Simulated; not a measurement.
**Property card for two-dimensional Sc2F2N**

Sc$_{2}$F$_{2}$N:
```
CELL_PARAMETERS angstrom
      3.10639     0.00000     0.00000
     -1.55320     2.69022     0.00000
      0.00000     0.00000    36.00000
ATOMIC_POSITIONS crystal
  F  0.00000 0.00000 0.42925
  Sc 0.66667 0.33333 0.46462
  N  0.00000 0.00000 0.50000
  Sc 0.33333 0.66667 0.53538
  F  0.00000 0.00000 0.57075
```
The run is spin-polarised; the two Sc atoms carry small parallel moments of about 0.21 μB each.
Free-standing layer in the xy plane with vacuum along z and no interaction between images.

Method: r²SCAN+D4 (plane waves, PAW). Lattice and atoms are relaxed at this level; other levels are named.

**Structure**

- In-plane lattice: a = 3.106 Å
- Distance between the outermost nuclei: 5.09 Å

**Electronic structure**

- Electronic character: metallic
- Work function: 4.84 eV

**Magnetism**

Magnetic order: ferromagnetic
Net moment: 0.08 μB per atom

**Charges**

- Bader charges: F -0.80, Sc +1.79, N -1.96 e

Space group P-3m1 (M2XT2 MXene (hcp sites)-type). The layer was typed in or built on a layer type; whether it exists free-standing was not checked. The cell was relaxed with r²SCAN+D4 under the symmetry of its start; its stability against distortions is not shown here. Spin order of the final state: ferromagnetic, the only order run, not a proven ground state. Other orbital occupations within this spin state were not tried. No Hubbard U is applied.

Potentials: the later of the program's two PAW sets.
